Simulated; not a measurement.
VO$_{2}$ (rutile)

```xyz
6
Lattice="4.5403 0.0000 0.0000 0.0000 4.5403 0.0000 0.0000 0.0000 2.8303" Properties=species:S:1:pos:R:3 pbc="T T T"
V      0.0000     0.0000     0.0000
V      2.2701     2.2701     1.4151
O      1.3635     1.3635     0.0000
O      3.6336     0.9067     1.4151
O      0.9067     3.6336     1.4151
O      3.1768     3.1768     0.0000
```

In each cell atom 5 (O, nearest neighbour V at 1.910 Å; its periodic images, 2.8 Å or more away, move with it) moves by s·(0.577, 0.577, 0.577) (along Cartesian [111]), the rest being held.

Method: r2SCAN (plane waves to 500 eV, PAW, scalar-relativistic). k mesh 8×8×13 (Γ-centred), Fermi-Dirac smearing 0.05 eV. The energy includes the smearing's −TS. With partly filled bands, energies and forces of such displacements shift with the k mesh and the smearing. Relaxed VO2 ends ferromagnetic. This is a high-temperature form of VO2. VO2 is run spin-polarised and with no Hubbard U. VO2 was relaxed with its symmetry unable to fall. Other magnetic orders were not checked, so this need not be the ground state. The zero of ΔE is the undisplaced structure. The last digit holds for this mesh only.

```
s (Å)   ΔE (meV/cell)
------  -------------
-0.570       withheld
-0.456          676.3
-0.342          373.5
-0.228          161.7
-0.114           39.3
0.000             0.0
0.114            39.3
0.228           161.7
0.342           373.5
0.456           676.3
0.570        withheld
```

Q: Fit an even polynomial form (powers 2, 4, 6) to the given rows and predict ΔE at s = -0.570.

A: Least squares on the 9 given rows: ΔE = (3015)·s² + (2025)·s⁴ + (-4240)·s⁶, in meV/cell with s in Å; root-mean-square residual 0.12 meV/cell. At -0.570 the fit gives 1047.9 meV/cell; the calculation gives 1068.6 meV/cell, so the extrapolation is off by -20.7 (-1.9 %). The quadratic term alone would give 979.6 meV/cell.

(A displaced cell: forces are minus the slopes of the energy, force constants its curvatures, and phonons follow from these.)
